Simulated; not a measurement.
AlN:
```
CELL_PARAMETERS angstrom
      5.29427     0.00000     0.00000
      0.00000     5.29427     0.00000
      0.00000     0.00000     3.10895
ATOMIC_POSITIONS crystal
  Al 0.32285 0.67715 0.00000
  Al 0.67715 0.32285 0.00000
  Al 0.82285 0.82285 0.50000
  Al 0.17715 0.17715 0.50000
  N  0.31530 0.31530 0.00000
  N  0.68470 0.68470 0.00000
  N  0.18470 0.81530 0.50000
  N  0.81530 0.18470 0.50000
```

x, y and z are the axes in which the lattice vectors are written.

Question: Give the high-frequency dielectric tensor and the Born effective charge tensors of the independent atoms from DFPT, PBEsol (plane waves, PAW).

Answer: 
ε∞:
```
4.47  0.00  0.00
0.00  4.47  0.00
0.00  0.00  4.35
```
Z* of atom 1 (Al), rows: field, columns: displacement, in e:
```
 2.57  -0.19   0.00
-0.19   2.57   0.00
 0.00   0.00   2.51
```
Z* of atom 5 (N), rows: field, columns: displacement, in e:
```
-2.57  -0.26   0.00
-0.26  -2.57   0.00
 0.00   0.00  -2.51
```

Space group P4_2/mnm. The start of the workflow was typed in or built on a structure type; neither database checked (COD, Materials Project) lists it. It is not the phase usual at ambient conditions (wurtzite, space group No. 186). Symmetry was held in the PBEsol relaxation; phonons on a q-mesh show no instability.

Potentials: the later of the program's two PAW sets.
